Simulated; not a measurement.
A starting guess for ZnS:

```yaml
crystal:
  lattice:
    - [3.81200, 0.00000, 0.00000]
    - [-1.90600, 3.30129, 0.00000]
    - [0.00000, 0.00000, 18.68999]
  atoms:
    - { symbol: Zn, position: [0.00000, 0.00000, 0.00000] }
    - { symbol: Zn, position: [0.00000, 0.00000, 0.50000] }
    - { symbol: Zn, position: [0.33333, 0.66667, 0.16667] }
    - { symbol: Zn, position: [0.66667, 0.33333, 0.66667] }
    - { symbol: Zn, position: [0.66667, 0.33333, 0.33333] }
    - { symbol: Zn, position: [0.33333, 0.66667, 0.83333] }
    - { symbol: S, position: [0.00000, 0.00000, 0.12500] }
    - { symbol: S, position: [0.00000, 0.00000, 0.62500] }
    - { symbol: S, position: [0.33333, 0.66667, 0.29167] }
    - { symbol: S, position: [0.66667, 0.33333, 0.79167] }
    - { symbol: S, position: [0.66667, 0.33333, 0.45833] }
    - { symbol: S, position: [0.33333, 0.66667, 0.95833] }
```

**Question.** What pressure and largest force component does plane-wave PAW PBEsol find here?

**Answer.** -1.5 GPa and 0.03 eV/Å.

**Question.** Cell and atoms are relaxed under the start's symmetry. What changes?

**Answer.** The volume shrinks by 2.0 % and the energy changes by -2 meV/atom; space group P6_3mc. Structure at the end of this first relaxation, on a coarse k-mesh:
```yaml
crystal:
  lattice:
    - [3.78555, 0.00000, 0.00000]
    - [-1.89278, 3.27838, 0.00000]
    - [0.00000, 0.00000, 18.57451]
  atoms:
    - { symbol: Zn, position: [0.00000, 0.00000, 0.00003] }
    - { symbol: Zn, position: [0.00000, 0.00000, 0.50003] }
    - { symbol: Zn, position: [0.33333, 0.66667, 0.16682] }
    - { symbol: Zn, position: [0.66667, 0.33333, 0.66682] }
    - { symbol: Zn, position: [0.66667, 0.33333, 0.33327] }
    - { symbol: Zn, position: [0.33333, 0.66667, 0.83327] }
    - { symbol: S, position: [0.00000, 0.00000, 0.12511] }
    - { symbol: S, position: [0.00000, 0.00000, 0.62511] }
    - { symbol: S, position: [0.33333, 0.66667, 0.29164] }
    - { symbol: S, position: [0.66667, 0.33333, 0.79164] }
    - { symbol: S, position: [0.66667, 0.33333, 0.45813] }
    - { symbol: S, position: [0.33333, 0.66667, 0.95813] }
```

The workflow started from an entry of the Crystallography Open Database (COD). Its sites differ from those of the usual phase in this space group: another stacking or structure type. Symmetry was held in the PBEsol relaxation; whether a distortion lowers the energy is not shown.

Potentials: the later of the program's two PAW sets.
